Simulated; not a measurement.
**CoW₄ and its competing phases**

These are results of DFT PBE, scalar-relativistic, plane waves, PAW, not measurements. All cells share a 420 eV cutoff and Γ-centred k meshes spaced at most about 0.3 Å⁻¹ (about 0.25 or finer for metals, 2π included). Spin is collinear.

Energies over the elements count from the elements' standard structures at the same level, with no fitted energy shifts.

These are static total energies at zero pressure. Spin–orbit coupling, which can matter for W, is left out. Another magnetic order may lie lower.

The competitors are the elements and 2 reference phases of this chemical system (from databases or known types: Co3W, CoW), relaxed at the same level; some compounds that the Crystallography Open Database lists (Co7W6) aren't among them, so the margin is a lower bound.

The candidate was reached from: Co and W ordered on bcc sites.

```
Co W
1.0
     2.21854    1.28087    4.49896
    -2.21854    1.28087    4.49896
     0.00000   -2.56175    4.49896
Co W
1 4
Direct
  0.00000 0.00000 0.00000
  0.20318 0.20318 0.20318
  0.79682 0.79682 0.79682
  0.40020 0.40020 0.40020
  0.59980 0.59980 0.59980
```

Question: Is it stable, and against what?

Answer: Not stable. Its formation energy is 0.195 eV/atom. The lowest competing mixture at this composition is this:

```tsv
phase	space group	source	share of atoms	ΔE_f (eV/atom)
W	-	element	0.7333	0.000
Co3W	P6_3/mmc (No. 194)	COD	0.2667	-0.090
```

The mixture lies at -0.024 eV/atom, and the candidate lies at least 0.22 eV/atom above it. The candidate matches no cell in the subsets of the Crystallography Open Database and the Materials Project at hand. A phase this far over the hull is unlikely to be made. It carries parallel moments up to 1.6 μB.
